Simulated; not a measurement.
With r²SCAN (plane waves, PAW), SiC in the hexagonal phase (P6_3mc; Pearson symbol hP16) relaxes to a = 3.079 Å, c = 20.137 Å. Si on 2b has 4 nearest neighbours from 1.89 Å (tetrahedral); C on 2b has 4 nearest neighbours from 1.89 Å (tetrahedral); C on 2a has 4 nearest neighbours from 1.88 Å (tetrahedral); C on 2b has 4 nearest neighbours from 1.88 Å (tetrahedral). Against the elements it lies at -0.30 eV/atom, with no fitted shifts.

It is gapped at this level: 2.13 eV (indirect). The valence maximum lies at Γ and the conduction minimum at M (3 equivalent valleys). The screened hybrid HSE06 puts the gap at 2.65 eV. Electrons at the band edge weigh 0.23, 0.51, 0.55 mₑ (principal values).

An equation-of-state fit gives a bulk modulus of 227 GPa. The relaxed-ion elastic constants in GPa are C11 = 522, C12 = 111, C13 = 52.0, C33 = 575, C44 = 176. The elastic constants imply a Debye temperature near 1190 K. Perturbation theory gives ε∞ = 6.54 (xx = yy), 6.70 (zz). Letting the ions move raises it to ε0 = 9.79 (xx = yy), 10.1 (zz). Born charges are Si +2.66 to +2.76, C -2.74 to -2.71 e. Without the LO–TO term the highest mode at Γ lies at 965 cm⁻¹. Bader charges are Si +2.87 to +2.88, C -2.88 to -2.87 e.

The workflow started from an entry of the Crystallography Open Database (COD). Its sites differ from those of the usual phase in this space group: another stacking or structure type. Symmetry was held in the r²SCAN relaxation; its stability against distortions is not shown here. The references are the lowest solids computed at this level, not always the standard phases.

Potentials: the later of the program's two PAW sets.
